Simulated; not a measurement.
**NaSrAs, vacancy hop by nudged elastic band**

Run with:

```bash
dft run input.yaml --threads 4 --pin off --max-ram 8192MiB --backend cpu --events-out ev --progress --plain --runs-dir out
```

The input file (plane waves):

```yaml
crystal:
  lattice:
    - [3.88007814, 6.72049248, 0.0]
    - [-3.88007814, 6.72049248, 0.0]
    - [0.0, 0.0, 9.089366]
  atoms:
    - { symbol: Sr, position: [0.58546331, 0.41682896, 0.2516056] }
    - { symbol: Sr, position: [0.42258123, -0.0027109, 0.24892299] }
    - { symbol: Sr, position: [0.00265848, 0.584475, 0.25205143] }
    - { symbol: As, position: [-0.00199049, 0.0003258, 0.24617197] }
    - { symbol: As, position: [0.33028634, 0.33299049, 0.00036126] }
    - { symbol: As, position: [0.66296894, 0.66486688, -0.00057049] }
    - { symbol: Na, position: [0.24485265, 0.75490419, 0.00086967] }
    - { symbol: Na, position: [0.75779818, 0.00384857, 0.00315574] }
    - { symbol: Sr, position: [0.58526807, 0.41850551, 0.74746965] }
    - { symbol: Sr, position: [0.41635919, 0.00138153, 0.74988121] }
    - { symbol: Sr, position: [0.00028527, 0.58382876, 0.74924087] }
    - { symbol: As, position: [-0.00192725, -0.00029237, 0.75077973] }
    - { symbol: As, position: [0.33391288, 0.32871748, 0.50115828] }
    - { symbol: As, position: [0.67273013, 0.66225622, 0.50439662] }
    - { symbol: Na, position: [0.24006626, 0.75839308, 0.50119813] }
    - { symbol: Na, position: [0.76071232, 0.00278476, 0.50071771] }
    - { symbol: Na, position: [0.00109498, 0.2419837, 0.50302751] }
kpoints:
  mp_grid: { grid: [2, 2, 2] }
magnetization:
  spin_polarized: false
scf:
  occupations: { method: fermi_dirac, width: 0.1 }
hamiltonian:
  pseudopotentials: { kind: paw }
  xc: pbe
basis:
  ecutwfc: 420
neb:
  images: 3
  relax_end_points: true
  climbing: true
  f_tol: 0.1
  max_iterations: 40
  order_check: false
  final_atoms:
    - { symbol: Sr, position: [0.58546331, 0.41682896, 0.2516056] }
    - { symbol: Sr, position: [0.42258123, -0.0027109, 0.24892299] }
    - { symbol: Sr, position: [0.00265848, 0.584475, 0.25205143] }
    - { symbol: As, position: [-0.00199049, 0.0003258, 0.24617197] }
    - { symbol: As, position: [0.33028634, 0.33299049, 0.00036126] }
    - { symbol: As, position: [0.66296894, 0.66486688, -0.00057049] }
    - { symbol: Na, position: [-0.00460059, 1.24506404, -0.00326813] }
    - { symbol: Na, position: [0.75779818, 0.00384857, 0.00315574] }
    - { symbol: Sr, position: [0.58526807, 0.41850551, 0.74746965] }
    - { symbol: Sr, position: [0.41635919, 0.00138153, 0.74988121] }
    - { symbol: Sr, position: [0.00028527, 0.58382876, 0.74924087] }
    - { symbol: As, position: [-0.00192725, -0.00029237, 0.75077973] }
    - { symbol: As, position: [0.33391288, 0.32871748, 0.50115828] }
    - { symbol: As, position: [0.67273013, 0.66225622, 0.50439662] }
    - { symbol: Na, position: [0.24006626, 0.75839308, 0.50119813] }
    - { symbol: Na, position: [0.76071232, 0.00278476, 0.50071771] }
    - { symbol: Na, position: [0.00109498, 0.2419837, 0.50302751] }
```

Origin of the cell: a database entry, scaled a little.

The cell is 1×1×2 cells of NaSrAs with one Na taken out; atom 7 (Na) hops into the empty site, 3.29 Å away before the end points are relaxed. All atoms were shaken by about 0.02 Å first.

Output (shortened):

```
Warning: neb: disabling space-group detection — the band's intermediate images generally break the endpoint symmetry, so no spatial operation reduces the k-mesh or symmetrises the density, ex […]
Pseudopotentials: kind: paw
Pseudopotential: Sr, paw, valence charge 10, recommended cutoff 420 eV (normal), Sr.paw
Pseudopotential: As, paw, valence charge 15, recommended cutoff 420 eV (normal), As.paw
Pseudopotential: Na, paw, valence charge 9, recommended cutoff 420 eV (normal), Na.paw
Functional definition: PBE
  exchange = pbe_x(kappa = kappa, mu = beta*pi^2/3)
  correlation = pbe_c(beta = beta)
parallel-image band execution: 3 concurrent image workers
NEB image 0
Crystal: 17 atoms, lattice volume = 474.029 Å³
Basis set: ecut = 420 eV, 9217 PW (Γ), exchange–correlation on 108×108×128 points (8 copies of the dense FFT grid, shifted against one another)
[… 9 lines left out …]
Initial density: superposition of atomic densities (neutral atoms: chi_scale 0, normalization atom), corrected by the library's trained network
Functional: x = pbe(κ = 0.804, μ = 0.219515), c = pbe(β = 0.066725)
SCF iter   1: F=—  HF=-57848.351738 eV  Δρ=2.80e-3  dr2=1.11e-1
SCF iter   2: F=—  HF=-57848.339105 eV  Δρ=7.13e-4  dr2=5.39e-3
SCF iter   3: F=—  HF=-57848.339142 eV  Δρ=3.62e-4  dr2=1.33e-3
[… 2 lines left out …]
SCF iter   6: F=—  HF=-57848.338902 eV  Δρ=1.40e-5  dr2=1.77e-6
SCF iter   7: F=—  HF=-57848.338902 eV  Δρ=4.18e-6  dr2=1.98e-7
SCF iter   8: F=-57848.338902 eV  HF=-57848.338902 eV  Δρ=1.43e-6  dr2=3.57e-8
NEB iter   1: max|band force component| = 1.083e0 eV/Å  barrier→ = 0.7754 eV  barrier← = 0.7754 eV  Δτ_max = 0.1690 Å  (50 SCF iters)
NEB iter   2: max|band force component| = 5.493e-1 eV/Å  barrier→ = 0.4608 eV  barrier← = 0.4608 eV  Δτ_max = 0.1646 Å  (27 SCF iters)
NEB iter   3: max|band force component| = 1.800e-1 eV/Å  barrier→ = 0.3808 eV  barrier← = 0.3808 eV  CI = image 2  Δτ_max = 0.0963 Å  (23 SCF iters)
NEB iter   4: max|band force component| = 3.892e-2 eV/Å  barrier→ = 0.3685 eV  barrier← = 0.3685 eV  CI = image 2  Δτ_max = 0.0000 Å  (23 SCF iters)
--- NEB band (5 images, 4 band iterations, 123 SCF iterations, 54 more in tests of the images' electronic states and relaxations of end points) ---
  forward barrier  = 0.368536 eV
  backward barrier = 0.368541 eV
  lagrangian_above_aufbau_ev (what the smearing adds, to first order; not taken off the barriers): saddle image -0.127500 eV, end points -0.129618 and -0.129516 eV
  climbing image's point = of an order that was not read
  energies are F+E_penalty+E_count in eV, relative to image 0
  image     s (Å)  Δ vs image 0  max|band force component| (eV/Å)
      0    0.0000      0.000000                                 —
      1    0.7996      0.227755                          2.092e-2
  *   2    1.5989      0.368536                          3.892e-2
      3    2.3984      0.227621                          2.264e-2
      4    3.1980     -0.000005                                 —
```

The converged band:

```json
{"image": "0", "path over all atoms (Å)": "0.00", "ΔF (eV)": "0.000", "Na x": "-2.09", "y": "6.79", "z (Å)": "0.01"}
{"image": "1", "path over all atoms (Å)": "0.80", "ΔF (eV)": "0.228", "Na x": "-2.61", "y": "7.34", "z (Å)": "0.01"}
{"image": "2", "path over all atoms (Å)": "1.60", "ΔF (eV)": "0.369", "Na x": "-3.22", "y": "7.85", "z (Å)": "0.00"}
{"image": "3", "path over all atoms (Å)": "2.40", "ΔF (eV)": "0.228", "Na x": "-3.98", "y": "8.13", "z (Å)": "0.00"}
{"image": "4", "path over all atoms (Å)": "3.20", "ΔF (eV)": "0.000", "Na x": "-4.71", "y": "8.31", "z (Å)": "0.00"}
```

Highest image (2), forces in eV/Å:

```xyz
17
Lattice="3.880 6.720 0.000 -3.880 6.720 0.000 0.000 0.000 9.089" Properties=species:S:1:pos:R:3:forces:R:3 pbc="T T T" image=2
Sr    0.572    6.747    2.124    0.009   -0.012    0.024
Sr    1.653    2.861    2.399   -0.005   -0.009    0.024
Sr   -2.202    3.868    2.124   -0.014    0.003    0.024
As   -0.042   -0.075    2.365    0.004    0.007   -0.001
As    0.113    4.358    0.005   -0.036    0.025    0.000
As   -0.161    8.997    0.004    0.039   -0.019    0.000
Na   -3.225    7.854    0.004   -0.005   -0.009    0.000
Na    2.968    5.139    0.004    0.008    0.013    0.000
Sr    0.572    6.746    6.974    0.009   -0.011   -0.024
Sr    1.653    2.861    6.699   -0.005   -0.009   -0.024
Sr   -2.202    3.868    6.974   -0.015    0.002   -0.024
As   -0.042   -0.075    6.734    0.004    0.007    0.001
As   -0.028    4.474    4.549   -0.007    0.010    0.000
As    0.010    8.932    4.549    0.012   -0.001    0.000
Na   -1.987    6.643    4.549   -0.001    0.007    0.000
Na    2.936    5.084    4.549   -0.005   -0.008    0.000
Na   -1.013    1.600    4.549    0.007    0.003    0.000
```

Barrier of this path: 0.37 eV forwards, 0.37 eV backwards, after 4 band iterations.

Caveats: no moments, though an odd count or open d shells may carry them; the k mesh is coarse if the cell is a metal; a small cell with a neutral vacancy and no spin, whose shape can make like sites unlike; the cell is held at a rescaled volume, and strain moves barriers; the hop was drawn among near neighbours and need not be the easiest path; few images and a loose tolerance, and neither the top nor the ends were tested for their order.

The run took 89 s on 4 threads of Intel(R) Xeon(R) 6975P-C (Granite Rapids) (shared host), peak memory 2.4 GiB, from the program's own first density.
